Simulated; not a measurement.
**Ag: computed property card**

Ag:
```cif
data_Ag8
_chemical_formula_sum 'Ag8'
_space_group_name_H-M_alt 'Pm-3n'
_space_group_IT_number 223
_space_group_name_Hall '-P 4n 2 3'
_cell_length_a 5.16245
_cell_length_b 5.16245
_cell_length_c 5.16245
_cell_angle_alpha 90.000
_cell_angle_beta 90.000
_cell_angle_gamma 90.000
loop_
_atom_site_label
_atom_site_type_symbol
_atom_site_symmetry_multiplicity
_atom_site_Wyckoff_symbol
_atom_site_fract_x
_atom_site_fract_y
_atom_site_fract_z
_atom_site_occupancy
Ag1 Ag 2 a 0.00000 0.00000 0.00000 1
Ag2 Ag 6 c 0.00000 0.50000 0.25000 1
```

Space group Pm-3n (No. 223), A15 (β-W type); conventional cell a = b = c = 5.1625 Å, α = β = γ = 90.00°.

Method: PBEsol in a plane-wave PAW code. Structure relaxed to zero pressure with the same functional. Other levels are named where they apply.

**Cell and energy**

```
Property              Result
---------------  -----------
Volume per atom     17.20 Å³
Density          10.42 g/cm³
```

**Electronic structure**

```
Quantity                                                                     Value
------------------------------------  --------------------------------------------
Electronic character                                             metallic (no gap)
Density of states at the Fermi level  0.29 states/eV per atom (mean over ±0.08 eV)
Gap with spin–orbit coupling                                       none (metallic)
```

**Mechanics**

```
Property                                                                Value
-------------------------------------  --------------------------------------
Bulk modulus (Birch–Murnaghan fit)                                  1100 kbar
Pressure derivative B′                                                    5.7
Elastic constants (relaxed ions, GPa)      C11 = 206, C12 = 62.3, C44 = -17.2
Mechanical stability                   unstable (C has a negative eigenvalue)
```

The start of the workflow was typed in or built on a structure type; neither database checked (COD, Materials Project) lists it. It is not the phase usual at ambient conditions (space group No. 225). The cell was relaxed with PBEsol under the symmetry of its start. The run is not spin-polarised. As this level gives no gap, shear constants depend on the k-mesh and smearing (Fermi–Dirac, 0.1 eV here). Scalar-relativistic: spin–orbit coupling is off unless named, which matters more the heavier the elements.

Potentials: the earlier of the program's two PAW sets. The files were generated under PBE; for other functionals the program regenerates the frozen cores, and for LDA and PBEsol the local potential too.
